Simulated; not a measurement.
BaAg₂GeS₄, in the lowest among the structures calculated here: I-42m (No. 121), tI16; a = b = 6.846 Å, c = 8.279 Å, α = β = γ = 90.00°; Ge 2b (0.000, 0.000, 0.500); Ag 4d (0.000, 0.500, 0.250); S 8i (0.190, 0.190, 0.344); Ba 2a (0.000, 0.000, 0.000). All values below come from PBE (plane waves to 420 eV, PAW, scalar-relativistic). Element references, the lowest calculated here: Ba (Im-3m), Ge (Fd-3m), S (Fddd), Ag (Fm-3m).

**Question.** What formation energy of this I-42m form of BaAg2GeS4 from the elements does PBE give?

**Answer.** -0.79 eV/atom.

Static energies, no anion corrections, no zero-point energy. Values are rounded to 0.01 eV/atom. The compounds carry no spin polarisation.
